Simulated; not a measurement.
NiGe (MnP type, space group Pnma)

```
NiGe
1.0
    5.40742     0.00000     0.00000
    0.00000     3.47344     0.00000
    0.00000     0.00000     5.84671
Ni Ge
4 4
Direct
  0.50562   0.25000   0.69027
  0.00562   0.25000   0.80973
  0.49438   0.75000   0.30973
  0.99438   0.75000   0.19027
  0.68992   0.25000   0.08694
  0.18992   0.25000   0.41306
  0.31008   0.75000   0.91306
  0.81008   0.75000   0.58694
```

Equation-of-state scan: isotropic scaling of the cell above, V₀ being its volume. The atoms relax within the cell's symmetry.

Computed with PBE (plane waves to 420 eV, PAW, scalar-relativistic). k mesh 9×13×8 (Γ-centred), Fermi-Dirac smearing 0.05 eV. Energies are smeared free energies. Stress and pressure are positive under compression. With the shape held, the modulus is that of even scaling; a crystal free to change shape is softer. NiGe is run without spin polarisation. NiGe was relaxed with its symmetry unable to fall. Relaxed NiGe has the space group of a phase filed in the COD or a table of measured cells, and wasn't matched to it further. The zero of ΔE is the relaxed starting cell. The last digit holds for this mesh only.

```
V (Å³/atom)  ΔE (meV/atom)
-----------  -------------
11.531               208.2
11.970               123.9
12.409                64.9
12.848            withheld
13.288                 6.3
13.727                 0.0
14.166                 5.6
14.605                21.0
15.045                44.4
15.484                74.6
15.923               110.2
```

### Question
Fit a third-order Birch-Murnaghan form (E₀, V₀, B₀, B₀′ free) to the given rows and predict ΔE at V = 12.848.

### Answer
Least squares on the 10 given rows: ΔE = E₀ + (9V₀B₀/16)·y²·[2 + (B₀′ − 4)y], y = (V₀/V)^(2/3) − 1, with V₀ = 13.727 Å³/atom, B₀ = 134.6 GPa (160.2 GPa = 1 eV/Å³; the term in eV is multiplied by 1000), B₀′ = 4.92, E₀ = 0.04 meV/atom; root-mean-square residual 0.05 meV/atom. At 12.848 the fit gives 27.0 meV/atom; the calculation gives 26.9 meV/atom, so the interpolation is off by 0.1 (+0.4 %). For the pressure the fit gives 10.5 GPa against the computed 10.5 GPa.

(A scan under strain: stresses follow from slopes of the energy per volume, elastic moduli from its curvatures.)
